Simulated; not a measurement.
## MnO, one geometry under several settings

Structure: MnO in a typed cell, space group I4mm, 2 atoms, 10.29 Å³ an atom.

Lattice vectors (Å):
```
0.0000 2.1750 2.1750
2.1750 0.0000 2.1750
2.1750 2.1750 0.0000
```

| atom | x | y | z (fractional) |
| --- | --- | --- | --- |
| Mn1 | 0.0000 | 0.0000 | 0.0000 |
| O2 | 0.4368 | 0.4368 | 0.5632 |

DFT with all electrons, full-potential LAPW; PBE, scalar-relativistic, point nuclei, basis target 0.025 meV an atom, typed sphere radii. Sampling: 3×3×3 Γ-centred k-points, Fermi–Dirac smearing of 0.15 eV. Collinear spin, started from 5, 0 μB on the atoms as listed. With so few k-points the values aren't converged over the zone. Open d or f shells end in the lowest state reached from this start, which needn't be the ground state. Atoms are numbered as listed.

```json
{"atom": "Mn1", "Fx (eV/Å)": "0.000", "Fy (eV/Å)": "0.000", "Fz (eV/Å)": "-1.982"}
{"atom": "O2", "Fx (eV/Å)": "0.000", "Fy (eV/Å)": "0.000", "Fz (eV/Å)": "1.982"}
```

Pressure 15.39 GPa; stress xx yy zz yz xz xy (GPa, compression positive): 9.99 9.99 26.20 0.00 0.00 0.00.

Absolute spin moment 4.57 μB a cell, net 4.57; in the spheres Mn1 3.77, O2 0.22.

Question: Against the first run, what changes with no relativity?

Answer: The pressure goes from 15.39 to 16.12 GPa (+0.73), and the forces change by 0.075 eV/Å (r.m.s. over the atoms). Absolute spin moment 4.57 μB a cell, net 4.57; in the spheres Mn1 3.78, O2 0.23.

Forces in eV/Å:
```
Mn1  0.000  0.000 -2.057
O2   0.000  0.000  2.057
```

Question: The same cell and mesh with Dirac core shells (Mn 2p): how does the result move from the first run?

Answer: The pressure stays at 15.39 GPa, and the forces stay within 0.001 eV/Å. Absolute spin moment 4.57 μB a cell, net 4.57; in the spheres Mn1 3.77, O2 0.22.

Time and hardware: 3 timed runs behind this (PBE single point; inputs of 2 atoms) took 62 s to 1.9 min of wall time each, on one thread (processor not recorded). Launch command: `dft run in.yaml --backend cpu --pin off --plain --threads 1 --events-out e.ndjson --runs-dir o`. The hosts were shared with other jobs. The program was a development build.
